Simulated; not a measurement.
A run. Input:

Input:
```yaml
crystal:
  lattice:
    - [2.947741549, 0.0, 0.0]
    - [-1.4738707745, 2.5528190652, 0.0]
    - [0.0, 0.0, 42.0]
  periodic: [true, true, false]
  atoms:
    - { symbol: O, position: [0.6666666667, 0.3333333333, 0.4076649693] }
    - { symbol: Mo, position: [0.3333333333, 0.6666666667, 0.4354382834] }
    - { symbol: C, position: [0.6666666667, 0.3333333333, 0.4654039379] }
    - { symbol: Zr, position: [0.0, 0.0, 0.5] }
    - { symbol: C, position: [0.3333333333, 0.6666666667, 0.5345960621] }
    - { symbol: Mo, position: [0.6666666667, 0.3333333333, 0.5645617166] }
    - { symbol: O, position: [0.3333333333, 0.6666666667, 0.5923350307] }
kpoints:
  mp_grid: { grid: [24, 24, 1] }
hamiltonian:
  xc: r2scan
  dispersion: d4
  pseudopotentials: { kind: paw }
scf:
  occupations: { method: gaussian, width: 0.05 }
relax:
  f_tol: 0.005
  max_steps: 150
output:
  eigenvalues: true
  stress: true
  write_potential: true
  volumetric_format: []
```

Output (shortened):

```
WARN output.stress: scf.convergence.dr2_threshold = 2.5e-8 eV (the default of a walk held to its f_tol) is looser than the 7e-10 eV advised for a printed …
Relaxation: its limit of steps is 150 (relax.max_steps)
Pseudopotentials: kind: paw
Pseudopotential: O, paw, valence charge 6
Pseudopotential: Mo, paw, valence charge 14
Pseudopotential: C, paw, valence charge 4
Pseudopotential: Zr, paw, valence charge 12
Functional definition: r2SCAN
Crystal: 7 atoms, lattice volume = 316.052 Å³
Basis set: ecut = 500 eV, 8181 PW (Γ), exchange–correlation on 96×96×1280 points (64 copies of the dense FFT grid, shifted against one another)
Bands: 37, of which v1, the nominal top of the filled ones, is band 30 counted from 1 (29 counted from 0)
Symmetry: 12 space group operations
Space group: P-3m1 (ITA 164), of the structure as read, at distance tolerance 6.8e-5 Å
k-points: 61 of 576
PAW frozen core: O, regenerated for the run's functional
PAW frozen core: Mo, regenerated for the run's functional
PAW frozen core: C, regenerated for the run's functional
PAW frozen core: Zr, regenerated for the run's functional
Initial wavefunctions: pseudopotential atomic-orbital guess
Eigensolver: davidson
Functional: x = r2scan, c = r2scan; τ floored in thin density (d = 2e-4 eV/Å³)
all-band conjugate gradients solve this SCF's bands
SCF 1 converged in 10 iterations: F = -15773.636161 eV  dr2 = 2.63e-8
relax step   1: F+E_penalty+E_count = -15773.63616080 eV  Δ(F+E_penalty+E_count) = +0.000e0 eV  max|allowed force component| = 3.901e-1 eV/Å  Δτ_max = 0.0000 Å  (10 SCF iters, dr2 threshold 6.25e-7 eV, accepted)
density extrapolation: transplant  |δρ|_rms = 3.760e-2 e/Å³  SAD shift = 6.049e-2 e/Å³
Crystal: 7 atoms, lattice volume = 316.052 Å³
Initial density: handed on by an earlier stage of this run
Initial wavefunctions: those handed on with the density
SCF 2 converged in 8 iterations: F = -15773.646005 eV  dr2 = 6.12e-7
  Residual-converged pass: ⟨swp⟩=1.0  Hψ=2502  notcnv=0  max |occ|·‖R‖ = 7.1e-9 eV (tolerance 1.0e-8 eV)  dr2=6.12e-7  dr2_τ=7.45e-8  dr2_onsite=3.54e-8  max |Δocc| = 6.8e-10
relax step   2: F+E_penalty+E_count = -15773.64600498 eV  Δ(F+E_penalty+E_count) = -9.844e-3 eV  max|allowed force component| = 2.370e-1 eV/Å  Δτ_max = 0.0707 Å  (8 SCF iters, dr2 threshold 9.51e-6 eV, accepted)
density extrapolation: transplant  |δρ|_rms = 3.726e-2 e/Å³  SAD shift = 2.522e-2 e/Å³
Crystal: 7 atoms, lattice volume = 316.052 Å³
SCF 3 converged in 8 iterations: F = -15773.653532 eV  dr2 = 2.14e-7
relax step   3: F+E_penalty+E_count = -15773.65353208 eV  Δ(F+E_penalty+E_count) = -7.527e-3 eV  max|allowed force component| = 4.440e-2 eV/Å  Δτ_max = 0.0269 Å  (8 SCF iters, dr2 threshold 3.51e-6 eV, accepted)
density extrapolation: transplant  |δρ|_rms = 3.739e-2 e/Å³  SAD shift = 3.109e-4 e/Å³
Crystal: 7 atoms, lattice volume = 316.052 Å³
SCF 4 converged in 5 iterations: F = -15773.653597 eV  dr2 = 7.02e-8
relax step   4: F+E_penalty+E_count = -15773.65359746 eV  Δ(F+E_penalty+E_count) = -6.538e-5 eV  max|allowed force component| = 2.295e-2 eV/Å  Δτ_max = 0.0007 Å  (5 SCF iters, dr2 threshold 1.23e-7 eV, accepted)
density extrapolation: transplant  |δρ|_rms = 3.738e-2 e/Å³  SAD shift = 1.789e-4 e/Å³
Crystal: 7 atoms, lattice volume = 316.052 Å³
SCF 5 converged in 6 iterations: F = -15773.653619 eV  dr2 = 8.34e-9
relax step   5: F+E_penalty+E_count = -15773.65361866 eV  Δ(F+E_penalty+E_count) = -2.120e-5 eV  max|allowed force component| = 1.092e-3 eV/Å  Δτ_max = 0.0009 Å  (6 SCF iters, accepted)
Crystal: 7 atoms, lattice volume = 316.052 Å³
SCF 6 converged in 2 iterations: F = -15773.653619 eV  dr2 = 1.12e-8
WARN: The output density's exchange-correlation potential varies sharply where the density is thin …
SCF converged after 2 iterations
Free energy (F): -15773.653619 eV
Harris-Foulkes:  -15773.653619 eV  (|F-HF|=7.87e-9)
Internal energy: -15773.653438 eV  (E = F + TS)
E sigma→0 (E₀):  -15773.653528 eV
Entropy (-TS):   -0.000181 eV (-0.026 meV/atom)
Fermi energy:    -6.862352 eV
--- Per-component energies (eV) ---
  E_band       = -1647.467302
  E_kinetic    = 1754.499633
  E_local      = -324730.740434  (includes V_loc(G=0)·N_el)
  E_nonlocal   = 506.343577
  E_hartree    = 161140.374362
  E_xc         = -760.041052
  E_vxc        = -1073.443695  (∫ρ·V_xc dr)
  E_paw        = -9923.321359  (= ΣΔE_a)
  E_vpaw       = -451.806546  (= ΣTr[D̂ρ^β])
  E_aug_tail   = 0.001949  (compensation charges beyond the density's cutoff)
  E_vtau       = 66.916263  (kinetic-family band-sum trace: ∫τ·v_τ [+ j·A + Jᵃ·Aᵃ] dr)
  E_ewald      = 156240.629620
  E_disp       = -0.679155  (pairwise vdW)
  E_core_change = -0.720578  (= ΣΔE_core)
  E_smearing   = -0.000181  (= −TS)
  E_closure    =  0.000000  (closes the sum)
  Σ components = -15773.653619   (vs F -15773.653619, Δ=0.00e0)
--- Forces (eV/Å), atoms counted from 1 ---
  atom   1  O      0.00000000     0.00000000    -0.00111531
  atom   2  Mo     0.00000000     0.00000000     0.00089617
  atom   3  C      0.00000000     0.00000000     0.00031744
  atom   4  Zr     0.00000000     0.00000000     0.00000000
  atom   5  C      0.00000000     0.00000000    -0.00031744
  atom   6  Mo     0.00000000     0.00000000    -0.00089617
  atom   7  O      0.00000000     0.00000000     0.00111531
  max |Σ_I F_I| component: 2.17e-19 eV/Å
--- 2D stress c σ (N/m, compression-positive) ---
       13.870106       0.000000       0.000000
        0.000000      13.870106       0.000000
        0.000000       0.000000       0.000000
  P = ½ c Tr σ = 13.8701 N/m
  The stress holds the Pulay correction. Without it, at fixed plane waves: P = 13.7701 N/m
  The stress includes an estimate of the error left by incomplete SCF convergence (largest component -0.0014 N/m …
--- Band table (eV; the first three rows and the last of 61) ---
  k-point 0: bands = ["-71.0850", "-71.0850", "-57.8759", "-44.5070", "-44.5000", "-44.0424", "-44.0424", "-44.0424", "-44.0424", "-35.5811", "-34.4794", "-34.4794", "-27.1587", "-27.1455", "-20.5920", "-19.1006", "-14.7324", "-13.6092", "-12.3208", …
  k-point 1: bands = ["-71.0832", "-71.0832", "-57.8712", "-44.5038", "-44.4969", "-44.0578", "-44.0578", "-44.0456", "-44.0456", "-35.5739", "-34.5137", "-34.4864", "-27.1484", "-27.1359", "-20.5616", "-19.1042", "-14.6863", "-13.5941", "-12.3660", …
  k-point 2: bands = ["-71.0778", "-71.0778", "-57.8574", "-44.4945", "-44.4879", "-44.1027", "-44.1026", "-44.0551", "-44.0551", "-35.5527", "-34.6133", "-34.5067", "-27.1190", "-27.1084", "-20.4727", "-19.1155", "-14.5542", "-13.5509", "-12.4891", …
  k-point 60: bands = ["-70.9630", "-70.9630", "-57.5545", "-44.6997", "-44.6997", "-44.5694", "-44.5680", "-44.2919", "-44.2919", "-35.7428", "-35.7428", "-35.0820", "-26.6788", "-26.6788", "-18.8873", "-18.8873", "-14.3214", "-13.8804", "-13.0245", …
  band table: 37 of 37 bands, residual norms ≤ 1.0e-3 eV
--- Relaxed structure (5 steps of the walk, 5 accepted, 0 SCFs on fresh bases) ---
  F+E_penalty+E_count = -15773.65361866 eV   max|allowed force component| = 1.092e-3 eV/Å
  cell:  # Å, volume = 316.0521 Å³
    - [2.9477415489856287, 0.0, 0.0]
    - [-1.4738707744928143, 2.5528190652124456, 0.0]
    - [0.0, 0.0, 42.0]
  atoms:
    - { symbol: O, position: [0.6666666666666666, 0.3333333333333333, 0.40661735398824894] }
    - { symbol: Mo, position: [0.3333333333333333, 0.6666666666666666, 0.43476580014516736] }
    - { symbol: C, position: [0.6666666666666666, 0.3333333333333333, 0.4648601445971419] }
    - { symbol: Zr, position: [0.0, 0.0, 0.5] }
    - { symbol: C, position: [0.3333333333333333, 0.6666666666666666, 0.5351398554028581] }
    - { symbol: Mo, position: [0.6666666666666666, 0.3333333333333333, 0.5652341998548327] }
    - { symbol: O, position: [0.3333333333333333, 0.6666666666666666, 0.5933826460117512] }
```

Cost: roughly 16 core-minutes on shared cores.

This run is a variant of the relaxed cell: strain -2 % along x, -2 % along y, atoms relaxed.

The layer was typed in or built on a layer type; whether it exists free-standing was not checked. The strained cell keeps its size and symmetry.

Potentials: the later of the program's two PAW sets.

The program is a plane-wave DFT code.
